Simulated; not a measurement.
Each is relaxed and computed with DFT-LDA with PAW potentials. Which is the only one with a gap?
(A) Mg2Si, P4/nmm (Mg on 2a, Mg on 2c, Si on 2c)
(B) LaTeCl, P4/nmm (La on 2c, Te on 2c, Cl on 2a)
(C) LaAs, rock salt
(D) LaSb, rock salt

B, LaTeCl, P4/nmm (La on 2c, Te on 2c, Cl on 2a). LaTeCl: gap 0.36 eV (direct); Mg2Si: metal; LaSb: metal; LaAs: metal. Not the usual ambient phase: Mg2Si, P4/nmm (Mg on 2a, Mg on 2c, Si on 2c). Standing as an ambient phase not checked: LaTeCl, P4/nmm (La on 2c, Te on 2c, Cl on 2a); LaSb, rock salt; LaAs, rock salt. All cells were relaxed under the symmetry of their starts (and spin orders); stability against distortions was not tested throughout. Spin–orbit coupling is left out wherever it is not named.

Potentials: the later of the program's two PAW sets.
